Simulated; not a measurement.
A starting guess for Sb2Mo:

```xyz
6
Lattice="1.9082 -6.7542 0.0000 1.9082 6.7542 0.0000 0.0000 0.0000 6.0255" Properties=species:S:1:pos:R:3 pbc="T T T"
Mo     1.9082    -5.4908     3.0071
Mo     1.9082     5.4908     6.0199
Sb     1.9082    -0.9337     2.2911
Sb     1.9082     0.9337     5.3038
Sb     1.9082     2.7064     1.1793
Sb     1.9082    -2.7064     4.1920
```

Problem. What pressure and largest force component does PBE (plane waves, PAW) find here?

Solution. -9.8 GPa and 2.28 eV/Å.

Problem. Cell and atoms are relaxed under the start's symmetry. What changes?

Solution. The volume shrinks by 14.7 % and the energy changes by -335 meV/atom; space group Cmc2_1. Structure at the end of this first relaxation, on a coarse k-mesh:
```xyz
6
Lattice="1.7168 -6.4698 0.0000 1.7168 6.4698 0.0000 0.0000 0.0000 5.9633" Properties=species:S:1:pos:R:3 pbc="T T T"
Mo     1.7168    -5.1964     2.9747
Mo     1.7168     5.1964     5.9563
Sb     1.7168    -0.7869     2.1477
Sb     1.7168     0.7869     5.1293
Sb     1.7168     2.7066     1.2882
Sb     1.7168    -2.7066     4.2699
```

The start of the workflow was typed in or built on a structure type; neither database checked (COD, Materials Project) lists it. Its standing as an ambient phase is unchecked. Symmetry was held in the PBE relaxation; whether a distortion lowers the energy is not shown. No spin polarisation was allowed. Scalar-relativistic: spin–orbit coupling is off unless named, which matters more the heavier the elements.

Potentials: the later of the program's two PAW sets.
